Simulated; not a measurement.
TiPbO$_{3}$:
```cif
data_O3PbTi
_chemical_formula_sum 'Ti1 Pb1 O3'
_space_group_name_H-M_alt 'P 1'
_space_group_IT_number 1
_cell_length_a 3.84208
_cell_length_b 3.84208
_cell_length_c 4.48584
_cell_angle_alpha 90.000
_cell_angle_beta 90.000
_cell_angle_gamma 90.000
loop_
_space_group_symop_operation_xyz
  'x, y, z'
loop_
_atom_site_label
_atom_site_type_symbol
_atom_site_fract_x
_atom_site_fract_y
_atom_site_fract_z
_atom_site_occupancy
Ti1 Ti 0.50000 0.50000 0.47500 1
Pb1 Pb 0.00000 0.00000 0.02357 1
O1 O 0.50000 0.50000 0.86316 1
O2 O 0.50000 0.00000 0.37213 1
O3 O 0.00000 0.50000 0.37213 1
```

Relaxed with r²SCAN.

Question: Tabulate the valence density and the electron localisation function along the shortest Ti–O contact (1.74 Å), r²SCAN (plane waves, PAW).

Answer: 

| distance from Ti (Å) | density (e/Å³) | ELF |
|---|---|---|
| 0.17 | 9.67 | 0.06 |
| 0.26 | 9.01 | 0.18 |
| 0.35 | 7.91 | 0.36 |
| 0.44 | 6.45 | 0.49 |
| 0.52 | 4.85 | 0.54 |
| 0.61 | 3.37 | 0.49 |
| 0.70 | 2.25 | 0.39 |
| 0.78 | 1.56 | 0.30 |
| 0.87 | 1.29 | 0.31 |
| 0.96 | 1.35 | 0.46 |
| 1.04 | 1.66 | 0.64 |
| 1.13 | 2.23 | 0.76 |
| 1.22 | 3.08 | 0.78 |
| 1.31 | 4.18 | 0.75 |
| 1.39 | 5.35 | 0.66 |
| 1.48 | 6.37 | 0.52 |
| 1.57 | 7.10 | 0.37 |

The density is the valence pseudo-density with augmentation charge, so density and ELF within about 1 Å of a nucleus are not all-electron values.

Space group P4mm. Its axis ratio c/a = 1.17 departs by over 6 % from that of the usual cell of this phase: another minimum, or an error of the functional. The cell was relaxed with r²SCAN under the symmetry of its start; whether a distortion lowers the energy is not shown. The run is not spin-polarised. Scalar-relativistic: spin–orbit coupling is off unless named, which matters more the heavier the elements.

Potentials: the later of the program's two PAW sets.
